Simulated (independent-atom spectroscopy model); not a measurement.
## Electron backscattering and penetration of Th₃Si₂

Material: Th₃Si₂, density 9.796 g/cm³ (from a cell in the Crystallography Open Database). Monte Carlo simulation with 6000 electron tracks, free-atom Dirac elastic cross sections and the Joy-Luo stopping power; no straggling, secondaries or channelling.

Input settings:

```yaml
task: "sem"
elements: ["Th", "Si"]
counts: [3, 2]
density: 9.796   # g/cm^3
beam_energy: [2, 10, 20]   # keV
tilt: 60   # deg
```

Beam tilt 60° from the normal.

```
beam (keV)  backscatter coefficient  mean exit energy / beam energy  depth holding 99 % of tracks (nm)  median deposition depth (nm)  radius holding 90 % of exits (nm)
         2                     0.57                            0.75                                 37                           7.9                                 21
        10                     0.63                            0.82                                330                            82                                180
        20                     0.62                            0.83                                970                           250                                510
```

Run: 0.83 s of CPU time on 1 thread of Intel(R) Xeon(R) Processor @ 2.60GHz (shared host), peak memory 0.87 GiB.
